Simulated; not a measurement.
AuBr in space group I4_1/amd (No. 141; Au on 8c, Br on 8e) under volume change, LDA in a plane-wave PAW code, shape and atoms relaxed at each volume.

| V (Å³/atom) | E − E(relaxed) (meV/atom) | P (GPa) | gap on the k-mesh (eV) |
|---|---|---|---|
| 23.464 | 17.9 | 2.78 | 0.71 |
| 24.237 | 7.4 | 1.65 | 0.87 |
| 25.011 | 1.7 | 0.74 | 1.03 |
| 25.784 | 0.0 | 0.00 | 1.20 |
| 26.558 | 1.5 | -0.62 | 1.36 |
| 27.331 | 5.6 | -1.08 | 1.53 |
| 28.105 | 11.8 | -1.47 | 1.70 |

**Question.** What does a third-order Birch–Murnaghan fit give for V₀, B₀ and B′?

**Answer.** V₀ = 25.77 Å³/atom, B₀ = 22.2 GPa, B′ = 6.2.

**Question.** How does the gap respond to pressure near equilibrium?

**Answer.** dE_g/d ln V ≈ 5.5 eV, so dE_g/dP = −(dE_g/d ln V)/B₀ ≈ -250 meV/GPa (for the gap sampled on this mesh).

The workflow started from an entry of the Crystallography Open Database (COD), which files this formula under 2 space groups. Its standing as an ambient phase is unchecked. The cell was relaxed with LDA under the symmetry of its start; its stability against distortions is not shown here. Spin–orbit coupling is left out wherever it is not named.

Potentials: the later of the program's two PAW sets.
